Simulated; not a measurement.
SiMo:
```
SiMo
1.0
    3.01982     0.00000     0.00000
    0.00000     3.01982     0.00000
    0.00000     0.00000     3.01982
Mo Si
1 1
Direct
  0.00000   0.00000   0.00000
  0.50000   0.50000   0.50000
```

Relaxed with PBEsol. Special points in fractions of this cell's reciprocal vectors: Γ (0.000, 0.000, 0.000); X (0.000, 0.500, 0.000); M (0.500, 0.500, 0.000); R (0.500, 0.500, 0.500).

List the band energies nearest the Fermi level at these points for plane-wave PAW PBEsol with spin–orbit coupling.

In eV from the Fermi level; about four levels below and three above (degenerate sets whole), none deeper than 8.9 eV; points with the same levels are listed once.

| k | below | above |
|---|---|---|
| Γ | -3.51 -3.51 -3.51 -3.51 | 1.40 1.40 1.40 1.40 |
| X | -1.72 -1.72 -1.65 -1.65 | 1.90 1.90 3.63 3.63 |
| M | -0.53 -0.53 -0.46 -0.46 | 3.40 3.40 4.86 4.86 |
| R | -5.81 -5.81 -3.25 -3.25 | 3.52 3.52 3.55 3.55 3.55 3.55 |

Space group Pm-3m (CsCl type). A made-up cell: these elements were put on the sites of a structure type; neither database checked (COD, Materials Project) lists it. Whether it is the stable phase at ambient conditions was not checked. The PBEsol relaxation kept the symmetry of its start; its stability against distortions is not shown here. No spin polarisation was allowed.

Potentials: the earlier of the program's two PAW sets. The files were generated under PBE; for other functionals the program regenerates the frozen cores, and for LDA and PBEsol the local potential too.
